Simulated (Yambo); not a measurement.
Material: a free-standing MoSe2 monolayer (symmetry P-6m2, slab cell 16.3 Å high); a = b = 3.2834 Å, c = 16.3000 Å, α = β = 90.00°, γ = 120.00° (3 atoms in the cell). The layer was cut from Materials Project entry mp-1634 and relaxed with PBE+D3(BJ) in a cell 16.3 Å high, with the Coulomb interaction truncated along z.

With norm-conserving PBE (stringent potentials; Quantum ESPRESSO, 104 Ry, scalar-relativistic), the gap between the mesh's edge points (K → K) is 1.553 eV.

Q: What does a G0W0 run in Yambo give for it (6×6×1 Γ-centred k mesh, bands 20 to 122 and a 6 Ry block in the screening, 122 bands in G with the Bruneval-Gonze terminator, plasmon pole fitted at 27.2 eV, slab-truncated Coulomb interaction, stochastic integration of W near q = 0)?

A: The correction is 0.698 eV, giving 2.251 eV, 1.4 times the PBE value.  Convergence of the G0W0 settings was not tested. Spin-orbit splittings are left out.
